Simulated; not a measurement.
Q: MoIr in space group Pmma (No. 51; Ir on 2f, Mo on 2e) is relaxed with the unnamed program at the PBE level (PAW). What lattice parameters of the conventional cell result?

A: a = 4.455 Å, b = 2.773 Å, c = 4.845 Å.

Q: Give the free coordinates with the occupied sites.

A: In one choice of origin and axes:

```csv
atom,site,symmetry,x,y,z
Ir,2f,mm2,0.2500,0.5000,0.6751
Mo,2e,mm2,0.2500,0.0000,0.1705
```

The workflow started from an entry of the Crystallography Open Database (COD). Its standing as an ambient phase is unchecked. The cell was relaxed with PBE under the symmetry of its start; whether a distortion lowers the energy is not shown. No spin polarisation was allowed. Axis ratios of metals converge slowly with the k-mesh, so a and c are less sure than the volume. Spin–orbit coupling is left out wherever it is not named.

Potentials: the later of the program's two PAW sets.
